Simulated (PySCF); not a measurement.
**Data sheet of CH6FNOSi2 (SMILES F[Si@@H]1CN[SiH2]O1)**

**Molecular properties.** Dipole moment: 2.78 D (CAM-B3LYP/def2-TZVP, PySCF) [1]. Dipole moment: 2.65 D (PBE/def2-TZVP, PySCF) [1]. Highest occupied level: -8.44 eV (CAM-B3LYP/def2-TZVP, PySCF) [1]. Highest occupied level: -5.65 eV (PBE/def2-TZVP, PySCF) [1]. Mean static polarisability: 63.9 bohr³ (CAM-B3LYP/def2-TZVP, PySCF) [1]. Mean static polarisability: 67.7 bohr³ (PBE/def2-TZVP, PySCF) [1]. Orbital gap: 9.61 eV (CAM-B3LYP/def2-TZVP, PySCF) [1]. Orbital gap: 4.96 eV (PBE/def2-TZVP, PySCF) [1].

[1] gas phase, geometry ωB97X-D3(BJ)/def2-SVP.

Read each number with its level of theory.
